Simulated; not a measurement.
Formation energies at 0 K from LDA (plane waves, PAW), against the elements in the same set-up, with no fitted corrections:

```json
[
 {"phase": "AlNi3, Fm-3m (Al on 4b, Ni on 8c, Ni on 4a)", "ΔH_f (eV/atom)": "-0.410"},
 {"phase": "Al3Ni2, La2O3 or Ni2Al3 type", "ΔH_f (eV/atom)": "-0.662"}
]
```

Question: Is AlNi, CsCl type stable against these phases and the elements? Estimate its formation energy too.

Answer: Its ΔH_f is -0.704 eV/atom. The lowest competing mixture is 0.71 Al3Ni2 + 0.29 AlNi3 (fractions of atoms) at -0.590 eV/atom, so it lies 114 meV/atom below it and is stable within this set. The set lacks the usual AlNi3 (L1₂, Cu3Au type) and Al3Ni, among others; further phases could change the margin.

Not the usual ambient phase: AlNi3, Fm-3m (Al on 4b, Ni on 8c, Ni on 4a). Standing as an ambient phase not checked: Al3Ni2, La2O3 or Ni2Al3 type. Perhaps ordered models of mixed-site phases: AlNi3, Fm-3m (Al on 4b, Ni on 8c, Ni on 4a). Mechanically unstable at this level (C11 below C12), whatever its formation energy: AlNi3, Fm-3m (Al on 4b, Ni on 8c, Ni on 4a). All cells were relaxed under the symmetry of their starts (and spin orders); stability against distortions was not tested throughout. Rows with no word on spin ran without spin polarisation.

Potentials: the later of the program's two PAW sets.

Formation energies count from the lowest solids of the elements computed at the same level, not from gases.
